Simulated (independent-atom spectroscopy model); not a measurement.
## La₂AlCo₂C: ion backscattering

Material: La₂AlCo₂C, density 6.205 g/cm³ (from a cell in the Crystallography Open Database). Simulated ion backscattering from a thin film (Rutherford cross sections with L'Ecuyer screening, mean atomic weights, no energy loss or resonances); ideal resolution, and atoms about as light as the ion give no peak.

Conditions: 2 MeV ⁴He ions, scattering angle 120°.

```
energy (keV)  assignment  relative intensity  kinematic factor  cross section (b/sr)
         704           C                0.49            0.3518                0.0725
        1277          Al                 2.6            0.6384                 0.379
        1631          Co                22.5            0.8154                  1.66
        1834          La               100.0            0.9172                  7.40
```

Question: How do the shares of the listed intensity compare with the atomic fractions?

Answer: La: 79.7 % of the intensity, 33.3 % of the atoms; Co: 17.9 % of the intensity, 33.3 % of the atoms; Al: 2.0 % of the intensity, 16.7 % of the atoms; C: 0.4 % of the intensity, 16.7 % of the atoms. The Rutherford cross section grows roughly as Z².
